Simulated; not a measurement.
**LiPb: stable or not**

It comes from a database structure that was distorted and then relaxed.

The calculation used DFT PBE, scalar-relativistic, plane waves, PAW. The final run on the 2-atom cell used 420 eV, a Γ-centred 16×16×14 mesh, 0.10 eV smearing and no spin polarisation.

```xyz
2
Lattice="3.5729 0.0000 0.0000 0.0000 3.5729 0.0000 0.0000 0.0000 3.5729" Properties=species:S:1:pos:R:3 pbc="T T T"
Li    1.7864    1.7864    1.7864
Pb    0.0000    0.0000    0.0000
```

Formation energies are uncorrected and refer to the elements' standard structures at the same level.

Question: These tests were run: energy against the elements; phonons at Γ; elastic tensor. What do they show?

Answer:

```
                       test                        result
energy against the elements                 −0.28 eV/atom
               phonons at Γ  lowest optical mode 239 cm⁻¹
             elastic tensor       least eigenvalue 12 GPa
```

It fails none of these tests outright. Competing phases weren't compared here. Phonons away from Γ weren't computed. 

These runs have no spin–orbit coupling, which can matter for Pb. The run for the phonons used a 16×16×16 k mesh and Fermi–Dirac smearing of 0.15 eV. The run for the elastic tensor used a 16×16×16 k mesh and Fermi–Dirac smearing of 0.15 eV.

Wall-clock times, where recorded: PBE single point (4 atoms), 1.1 s; PBE cell relaxation (2 runs, 2 to 4 atoms), 5.4 to 25 s each; PBE phonon run, 50 s; PBE elastic-constant run (2 atoms), 2 min. They ran on one thread of AMD EPYC 9R45 (Zen 5). Each time covers all that its run computed. The hosts were shared, so the times are rough. The program was a development build.
